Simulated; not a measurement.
MgSe (zinc blende), relaxed and computed with several functionals (plane waves, PAW).

```
functional  a (Å)  gap (eV)  ΔH_f (eV/atom)  B₀ by P(V) fit (GPa)  electron conductivity mass (mₑ)
----------  -----  --------  --------------  --------------------  -------------------------------
PBE         5.995      2.54           -1.26                  44.9                             0.19
LDA         5.871      2.55           -1.24                  50.8                             0.18
PBEsol      5.937      2.52           -1.21                  47.5                             0.18
r²SCAN      5.947      3.33           -1.47                  49.6                             0.21
```

Standing as an ambient phase not checked: MgSe, zinc blende. All cells were relaxed under the symmetry of their starts (and spin orders); stability against distortions was not tested throughout. Spin–orbit coupling is left out wherever it is not named.

Potentials: the later of the program's two PAW sets.

The program is a plane-wave DFT code.

Formation energies count from the lowest solids of the elements computed at the same level, not from gases.
